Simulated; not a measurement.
Nb2F2N:
```
CELL_PARAMETERS angstrom
      2.91481     0.00000     0.00000
     -1.45740     2.52430     0.00000
      0.00000     0.00000    38.00000
ATOMIC_POSITIONS crystal
  F  0.33333 0.66667 0.42392
  Nb 0.66667 0.33333 0.46309
  N  0.00000 0.00000 0.50000
  Nb 0.33333 0.66667 0.53691
  F  0.66667 0.33333 0.57608
```
Free-standing layer in the xy plane with vacuum along z and no interaction between images.

Relaxed with PBE.

Q: All from PBE (plane waves, PAW), unless another level is named. Give the highest zone-centre frequency.

A: 577 cm⁻¹.

Q: Next, the dynamical stability at Γ?

A: no clearly imaginary mode.

Space group P-3m1 (M2XT2 MXene (fcc sites)-type). The layer was typed in or built on a layer type; whether it exists free-standing was not checked. The cell was relaxed with PBE under the symmetry of its start. The workflow began spin-polarised and lost its moments. As this level gives no gap, phonon frequencies hold no LO–TO term and depend on the k-mesh and smearing (Fermi–Dirac, 0.1 eV here).

Potentials: the later of the program's two PAW sets.
